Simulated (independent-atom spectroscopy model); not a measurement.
**Y₂FeC₄: X-ray fluorescence**

Material: Y₂FeC₄, density 5.113 g/cm³ (from a DFT-relaxed cell). Simulated primary fluorescence of a thick homogeneous sample (Sherman equation, xraylib cascade cross sections); no secondary enhancement or detector response. Only a fixed set of main lines is modelled (Kα, Kβ; from Sc Lℓ, Lη, Lα, Lβ1-4,6,15, Lγ1-3; from Gd Mα and Mβ, which are rough), and Siegbahn partners within 80 eV are merged at their weighted mean. Lines under 1 keV or 0.3 % are left out.

Input settings:

```yaml
task: "xrf"
elements: ["Y", "Fe", "C"]
counts: [2, 1, 4]
density: 5.113   # g/cm^3
photon_energy: 22.163   # keV
incidence_angle: 45   # deg
take_off_angle: 45   # deg
```

Conditions: 22.163 keV photons, incidence 45°, take-off 45° from the surface.

```csv
energy (keV),assignment,relative intensity,depth (μm)
6.400,"Fe Kα1,2",2.0,7.0
7.058,"Fe Kβ1,3",0.32,8.6
14.933,"Y Kα1,2",100.0,22
16.734,"Y Kβ1,3",18.1,25
17.013,Y Kβ2,2.5,25
```

The depth is the 1/e sampling depth of each line in this geometry.

Question: How do the shares of the listed intensity compare with the atomic fractions?

Answer: Y: 98.1 % of the intensity, 28.6 % of the atoms; Fe: 1.9 % of the intensity, 14.3 % of the atoms. Excitation, fluorescence yield and absorption in the matrix differ from line to line. No peak is listed for C (not excited, outside the range or under the cut).
